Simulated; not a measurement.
B₆P:
```yaml
crystal:
  lattice:
    - [2.98472, 1.72323, 3.92951]
    - [-2.98472, 1.72323, 3.92951]
    - [0.00000, -3.44646, 3.92951]
  atoms:
    - { symbol: B, position: [0.18382, 0.71754, 0.18382] }
    - { symbol: B, position: [0.81618, 0.28246, 0.81618] }
    - { symbol: B, position: [0.18382, 0.18382, 0.71754] }
    - { symbol: B, position: [0.81618, 0.81618, 0.28246] }
    - { symbol: B, position: [0.71754, 0.18382, 0.18382] }
    - { symbol: B, position: [0.28246, 0.81618, 0.81618] }
    - { symbol: B, position: [0.01324, 0.32623, 0.01324] }
    - { symbol: B, position: [0.98676, 0.67377, 0.98676] }
    - { symbol: B, position: [0.01324, 0.01324, 0.32623] }
    - { symbol: B, position: [0.98676, 0.98676, 0.67377] }
    - { symbol: B, position: [0.32623, 0.01324, 0.01324] }
    - { symbol: B, position: [0.67377, 0.98676, 0.98676] }
    - { symbol: P, position: [0.40505, 0.40505, 0.40505] }
    - { symbol: P, position: [0.59495, 0.59495, 0.59495] }
```

Relaxed with PBEsol. Special points in fractions of this cell's reciprocal vectors: Γ (0.000, 0.000, 0.000); T (0.500, 0.500, 0.500); H2 (0.705, 0.295, 0.500); H0 (0.500, -0.295, 0.295); L (0.500, 0.000, 0.000); S0 (0.397, -0.397, 0.000); S2 (0.603, 0.000, 0.397); F (0.500, 0.000, 0.500).

Q: List the band energies nearest the valence-band maximum at these points for PBEsol (plane waves, PAW).

A: In eV from the valence-band maximum; about four levels below and three above (degenerate sets whole), none deeper than 8.9 eV; points with the same levels are listed once.

```csv
k,below,above
Γ,-0.47 -0.47 -0.02 -0.02,4.32 4.37 4.37
T,-1.15 -1.15 -0.85 -0.85 -0.08,2.97 3.64 3.78
H2,-1.62 -1.38 -1.36 -0.79,3.53 3.73 4.51
L,-1.77 -1.38 -1.32 -0.03,2.39 3.80 4.13
S0,-1.75 -1.65 -0.99 -0.35,3.24 3.68 4.33
F,-1.67 -1.43 -0.81 -0.37,3.22 4.26 4.47
```

Space group R-3m. The first step of the workflow began from a Materials Project structure, measured or hypothetical; the Crystallography Open Database copy checked does not list it. Its standing as an ambient phase is unchecked. The PBEsol relaxation kept the symmetry of its start; its stability against distortions is not shown here.

Potentials: the earlier of the program's two PAW sets. The files were generated under PBE; for other functionals the program regenerates the frozen cores, and for LDA and PBEsol the local potential too.
